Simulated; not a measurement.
Input and command of a calculation (plane waves; scalar-relativistic PAW potentials unless the input names others):

```yaml
crystal:
  lattice:
    - [6.0259509665, 0.0, 0.0]
    - [-3.0129754832, 5.2186266189, 0.0]
    - [0.0, 0.0, 4.8155634034]
  atoms:
    - { symbol: Na, position: [0.0, 0.0, 0.0], spin: 2.0 }
    - { symbol: Na, position: [0.0, 0.0, 0.5] }
    - { symbol: Ba, position: [0.3333333333, 0.6666666667, 0.75] }
    - { symbol: Ba, position: [0.6666666667, 0.3333333333, 0.25] }
    - { symbol: F, position: [0.1781910433, 0.3563820866, 0.25] }
    - { symbol: F, position: [0.8218089567, 0.1781910433, 0.75] }
    - { symbol: F, position: [0.6436179134, 0.8218089567, 0.25] }
    - { symbol: F, position: [0.8218089567, 0.6436179134, 0.75] }
    - { symbol: F, position: [0.1781910433, 0.8218089567, 0.25] }
    - { symbol: F, position: [0.3563820866, 0.1781910433, 0.75] }
basis:
  ecutwfc: 420
kpoints:
  mp_grid: { grid: [6, 6, 6] }
hamiltonian:
  xc: pbe
scf:
  occupations: { method: gaussian, width: 0.02 }
  max_iter: 80
output:
  forces: true
  eigenvalues: true
  stress: true
```

```bash
dft run input.yaml --threads 1 --pin off --max-ram 2560MiB --backend cpu --events-out ev --progress --plain --runs-dir out
```

Q: What is wrong with this input?

A: The program refuses it, because of a moment without spin polarisation (crystal.atoms[0].spin: not typed → 2.0). Without that key it is accepted.

Abridged log:
```
Error: inconsistent input (magnetization.spin_polarized): false but per-atom `spin:`, `per_species`, `initial_magnetization`, `magnetic_field`, or `spin_locking` is set
```